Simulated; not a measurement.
MoAs$_{4}$Si$_{2}$:
```
CELL_PARAMETERS angstrom
      3.61752     0.00000     0.00000
     -1.80876     3.13286     0.00000
      0.00000     0.00000    46.00000
ATOMIC_POSITIONS crystal
  As 0.33333 0.66667 0.39211
  Si 0.66667 0.33333 0.41632
  As 0.66667 0.33333 0.46751
  Mo 0.00000 0.00000 0.50000
  As 0.66667 0.33333 0.53249
  Si 0.66667 0.33333 0.58368
  As 0.33333 0.66667 0.60789
```
Free-standing layer in the xy plane with vacuum along z and no interaction between images.

Relaxed with PBE.

Question: All from plane-wave PAW PBE, unless another level is named. Give the electron effective mass with spin–orbit coupling, in the valley at K.

Answer: 0.43 mₑ.

Question: And the gap with spin–orbit coupling?

Answer: 0.50 eV.

Question: Next, the ionisation potential (Kohn–Sham)?

Answer: 4.83 eV.

Space group P-6m2 (MA2Z4 (prismatic core, outer Z over the empty site)-type). The layer was typed in or built on a layer type; whether it exists free-standing was not checked. The PBE relaxation kept the symmetry of its start; its stability against distortions is not shown here. The run is not spin-polarised. Scalar-relativistic: spin–orbit coupling is off unless named, which matters more the heavier the elements.

Potentials: the later of the program's two PAW sets.
